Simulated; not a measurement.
A starting guess for Al:

```xyz
1
Lattice="0.0000 2.0250 2.0250 2.0250 0.0000 2.0250 2.0250 2.0250 0.0000" Properties=species:S:1:pos:R:3 pbc="T T T"
Al     0.0000     0.0000     0.0000
```

Q: What pressure does PBE (plane waves, PAW) find here?

A: -0.8 GPa.

Q: Cell and atoms are relaxed under the start's symmetry. What changes?

A: The volume shrinks by 1.0 % and the energy changes by 0 meV/atom; space group Fm-3m. Structure at the end of this first relaxation, on a 14×14×14 k-mesh:
```xyz
1
Lattice="0.0000 2.0183 2.0183 2.0183 0.0000 2.0183 2.0183 2.0183 0.0000" Properties=species:S:1:pos:R:3 pbc="T T T"
Al     0.0000     0.0000     0.0000
```

The cell was relaxed with PBE under the symmetry of its start.

Potentials: the earlier of the program's two PAW sets.
